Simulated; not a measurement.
**Data sheet: NbC$_{2}$ (DFT)**

NbC$_{2}$:
```
NbC2
1.0
   -1.57858     1.57858     2.93041
    1.57858    -1.57858     2.93041
    1.57858     1.57858    -2.93041
Nb C
1 2
Cartesian
  0.00000   0.00000   0.00000
  0.00000   0.00000   3.61398
  0.00000   0.00000   2.24683
```

Space group I4/mmm (No. 139), MoSi2 or CaC2 type; conventional cell a = b = 3.157 Å, c = 5.861 Å, α = β = γ = 90.00°.

Method: PBEsol in a plane-wave PAW code. Structure relaxed to zero pressure with the same functional. Other levels are named where they apply.

Cell and energy:

```json
{
 "volume_per_atom": "9.74 Å³",
 "density": "6.65 g/cm³",
 "Formation energy from the elements (no fitted shifts)": "0.41 eV/atom"
}
```

Electronic structure:

```json
{
  "electronic_character": "metallic (no gap)",
  "Density of states at the Fermi level": "0.40 states/eV per atom (mean over ±0.08 eV)",
  "Gap with spin–orbit coupling": "none (metallic)"
}
```

Mechanics:

```json
{
 "Bulk modulus (Birch–Murnaghan fit)": "247 GPa",
 "Pressure derivative B′": "4.9"
}
```

Phonons:

```json
{
 "highest_zone_centre_frequency": "1393 cm⁻¹",
 "zone_centre_stability": "no imaginary mode at Γ"
}
```

The start of the workflow was typed in or built on a structure type; neither database checked (COD, Materials Project) lists it. Its standing as an ambient phase is unchecked. Symmetry was held in the PBEsol relaxation. No spin polarisation was allowed. The volume moved by -30 % from the start of the relaxation. Its formation energy is positive at this level, so the cell may be metastable or incomplete. As this level gives no gap, phonon frequencies hold no LO–TO term and depend on the k-mesh and smearing (Fermi–Dirac, 0.1 eV here). The references are the lowest solids computed at this level, not always the standard phases. Scalar-relativistic: spin–orbit coupling is off unless named, which matters more the heavier the elements.

Potentials: the earlier of the program's two PAW sets. The files were generated under PBE; for other functionals the program regenerates the frozen cores, and for LDA and PBEsol the local potential too.
